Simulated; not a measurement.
An input for a plane-wave PAW code:

```yaml
crystal:
  lattice:
    - [0.0, 3.3190265035, 3.3190265035]
    - [3.3190265035, 0.0, 3.3190265035]
    - [3.3190265035, 3.3190265035, 0.0]
  atoms:
    - { symbol: Pa, position: [0.0, 0.0, 0.0], spin: 1.02 }
    - { symbol: S, position: [0.25, 0.25, 0.25] }
    - { symbol: S, position: [0.75, 0.75, 0.75] }
basis:
  ecutwfc: 420
  ecutrho_ratio: 4
kpoints:
  mp_grid: { grid: [6, 6, 6] }
hamiltonian:
  xc: pbe
  hubbard:
    sites:
      - { species: Pa, l: f, u_eff: 3.0, starting_ns: start.occupation_matrices }
    ns_hold: { iters: 6 }
scf:
  occupations: { method: gaussian, width: 0.05 }
  lower_state_search: "off"
output:
  forces: true
  stress: true
  eigenvalues: true
  populations: true
  hubbard: { sites: [{ species: Pa, l: f }] }
magnetization:
  spin_polarized: true
```

Launched as:
```sh
dft run input.yaml --threads 2 --pin off --max-ram 3072MiB --backend cpu --events-out ev --progress --plain --runs-dir out
```

The file start.occupation_matrices holds the open shells' occupation matrices from the run at the neighbouring geometry.

The structure was built from a prototype; whether the compound forms in it isn't claimed.

Output, machine lines left out:

```
S: projections on atomic orbitals take those of the free atom [Ne] 3s2 3p4, of charge +0.00 (hamiltonian.pseudopotentials.projection_atoms); the dataset's partial waves leave at most 1.6e-7 of an orbital's norm unspanned inside its sphere
hamiltonian.hubbard.sites[].starting_ns: atoms 0 take their starting occupation matrices from start.occupation_matrices, whose run converged
band count auto-derived: 22, from the close of a first SCF at 18 (N_el = 25.0; filled up to band 13; 18 by the electrons, moments and atoms)
Pseudopotentials: kind: paw
Pseudopotential: Pa, paw, valence charge 13, recommended cutoff 420 eV (normal), Pa.paw
Pseudopotential: S, paw, valence charge 6, recommended cutoff 420 eV (normal), S.paw
Crystal: 3 atoms, lattice volume = 73.124 Å³
Basis set: ecut = 420 eV, 1459 PW (Γ), exchange–correlation on 64×64×64 points (8 copies of the dense FFT grid, shifted against one another)
Bands: 18, of which v1, the nominal top of the filled ones, is band 13 counted from 1 (12 counted from 0)
Symmetry: 2 space group operations
k-points: 112 of 216
Initial density: superposition of atomic densities (chi_scale 0.1, normalization cell, long waves kept (reshape's long-wave potential 0.00 eV rms))
Starting moments: Σ|m| = 1.02 μB on 1 of 3 sites
Initial wavefunctions: pseudopotential atomic-orbital guess
Functional: x = pbe(κ = 0.804, μ = 0.21951), c = pbe(β = 0.06672)
```

```
SCF iter   1: F=—  HF=-15455.573891 eV  |F-HF|=—  |Δ(HF+E_count)|=         —  Δρ=3.01e-2 (↑3.01e-2 ↓2.67e-2)  dr2=1.47e0  dr2_m=2.64e-1  M=1.000 μB ∫|m|=1.097 μB  β_m=1.00  ethr=3.10e-3  ⟨swp⟩=5.2  Hψ=18762  notcnv=0
SCF iter   2: F=—  HF=-15455.414096 eV  |F-HF|=—  |Δ(HF+E_count)|=   1.60e-1  Δρ=1.40e-2 (↑1.40e-2 ↓1.09e-2)  dr2=3.30e-1  dr2_m=4.22e-3  M=1.000 μB ∫|m|=1.134 μB  β_m=1.00  ethr=3.10e-3  ⟨swp⟩=2.5  Hψ=8619  notcnv=0  defer=243
SCF iter   3: F=—  HF=-15455.441481 eV  |F-HF|=—  |Δ(HF+E_count)|=   2.74e-2  Δρ=7.74e-3 (↑7.74e-3 ↓6.57e-3)  dr2=9.95e-2  dr2_m=6.39e-4  M=1.000 μB ∫|m|=1.135 μB  β_m=1.00  ethr=1.32e-3  ⟨swp⟩=2.1  Hψ=5798  notcnv=0  defer=247
SCF iter   4: F=—  HF=-15455.472844 eV  |F-HF|=—  |Δ(HF+E_count)|=   3.14e-2  Δρ=1.62e-3 (↑1.62e-3 ↓1.47e-3)  dr2=4.22e-3  dr2_m=2.83e-5  M=1.000 μB ∫|m|=1.136 μB  β_m=1.00  ethr=3.98e-4  ⟨swp⟩=3.4  Hψ=6752  notcnv=0  defer=247
SCF iter   5: F=—  HF=-15455.491099 eV  |F-HF|=—  |Δ(HF+E_count)|=   1.83e-2  Δρ=3.69e-4 (↑3.69e-4 ↓3.56e-4)  dr2=1.92e-4  dr2_m=4.72e-6  M=1.000 μB ∫|m|=1.137 μB  β_m=0.30  ethr=1.69e-5  ⟨swp⟩=2.6  Hψ=7642  notcnv=0  defer=251
Mixer restart at iter 5: flushing history
spin-set hold released at iteration 5 (site moments contracting): the magnetisation degrees of freedom join the quasi-Newton model from the next iteration; the mixer history was flushed
SCF iter   6: F=—  HF=-15455.500215 eV  |F-HF|=—  |Δ(HF+E_count)|=   9.12e-3  Δρ=2.61e-4 (↑2.61e-4 ↓2.51e-4)  dr2=8.63e-5  dr2_m=4.90e-6  M=1.000 μB ∫|m|=1.137 μB  β_m=0.65  ethr=7.70e-7  ⟨swp⟩=2.2  Hψ=6655  notcnv=0  defer=255
SCF iter   7: F=—  HF=-15455.509276 eV  |F-HF|=—  |Δ(HF+E_count)|=   9.06e-3  Δρ=1.66e-4 (↑1.66e-4 ↓1.22e-4)  dr2=1.18e-4  dr2_m=1.42e-6  M=1.000 μB ∫|m|=1.137 μB  β_m=0.65  ethr=3.45e-7  ⟨swp⟩=2.4  Hψ=7432  notcnv=0  defer=254
Mixer restart at iter 7: flushing history
...
SCF iter  11: F=-15455.509249 eV  HF=-15455.509249 eV  |F-HF|=1.70e-9  |Δ(HF+E_count)|=   1.80e-7  Δρ=9.72e-7 (↑8.96e-7 ↓9.72e-7)  dr2=2.74e-10  dr2_m=4.31e-10  M=1.000 μB ∫|m|=1.137 μB  ethr=4.00e-10  ⟨swp⟩=5.0  Hψ=17374  notcnv=0
SCF 1, on 18 bands, converged in 11 iterations: F = -15455.509249 eV; the run's SCF on all bands comes behind
SCF iter   1: F=—  HF=-15455.509249 eV  |F-HF|=—  |Δ(HF+E_count)|=         —  Δρ=9.44e-7 (↑9.44e-7 ↓8.83e-7)  dr2=3.57e-10  dr2_m=4.24e-10  M=1.000 μB ∫|m|=1.137 μB  β_m=0.30  ethr=6.18e-8  ⟨swp⟩=3.7  Hψ=40060  notcnv=0
SCF iter   2: F=-15455.509249 eV  HF=-15455.509249 eV  |F-HF|=9.40e-10  |Δ(HF+E_count)|=   2.20e-9  Δρ=7.63e-7 (↑6.91e-7 ↓7.63e-7)  dr2=2.95e-10  dr2_m=2.46e-10  M=1.000 μB ∫|m|=1.137 μB  ethr=1.43e-12  ⟨swp⟩=6.2  Hψ=19537  notcnv=0
```

```
SCF 2 converged in 2 iterations: F = -15455.509249 eV  dr2 = 2.95e-10
SCF converged after 13 iterations (11 of them on 18 bands)
Magnetization: 1.0000 μB (13.0000 up, 12.0000 down)
Absolute magnetization: 1.1195 μB (∫|ρ↑−ρ↓|, with the PAW one-centre terms)
Per-site moments (μB) at R_I (Å): [(0.93236, 1.18567), (-0.01844, 1.18567), (-0.01844, 1.18567)]
Free energy (F): -15455.509249 eV
E sigma→0 (E₀):  -15455.509249 eV
Fermi energy:    10.351416 eV
--- Specified on-site occupations, and those of the state reported ---
  electrons in the specified blocks: 1.6797 specified, 1.6775 found
  site 0 (l=f) ↓: largest change of an orbital's occupation 0.0004; electrons 0.3387 specified, 0.3375 found; spectral distance 0.0005
  site 0 (l=f) ↑: largest change of an orbital's occupation 0.0003; electrons 1.3410 specified, 1.3400 found; spectral distance 0.0005
--- Forces (eV/Å), atoms counted from 1 ---
  atom   1  Pa     0.00000000     0.00000000     0.00000000
  atom   2  S     -0.00002257     0.00016160    -0.00000009
  atom   3  S      0.00002257    -0.00016160     0.00000009
--- Stress (GPa, compression-positive) ---
        0.030555       0.000002       0.002134
        0.000001       0.030535      -0.000298
        0.002123      -0.000297      -0.061278
  P = ⅓ Tr σ = -0.0001 GPa (-0.001 kbar)
--- Löwdin populations: 3 sites ---
  site symbol       q [e]    m [muB]
     0     Pa     12.5767     1.0556
     1      S      6.1693    -0.0305
     2      S      6.1693    -0.0305
--- Occupation matrices: 1 shell (run DFT+U table (all-electron-ortho-atomic); ε = 1.99e-3) ---
  Pa0 f_5F up     Tr n = 1.3400  λ = 0.030 0.030 0.043 0.043 0.044 0.157 0.992
  Pa0 f_5F dn     Tr n = 0.3375  λ = 0.023 0.027 0.027 0.038 0.038 0.041 0.144
```

In short (PBE+U): pressure 0.0 GPa, gap on the mesh 1.86 eV, site spin moments Pa 0.93 μB.

Cost: 20 s on 2 threads of Arm Neoverse V2 (shared host), peak memory 0.68 GiB.

Open d and f shells can converge to several self-consistent states; this is the one that the run reached. No spin–orbit coupling, a notable omission for heavy elements. The order of the orbitals lowers the symmetry, along an axis that is one of several equivalent ones. Site moments are of spin, integrated over atomic spheres. A U this large suits oxides and halides; in a less ionic compound it may overlocalise the f shell and swell the cell. Only parallel moments were tried, so the real magnetic order may be another.
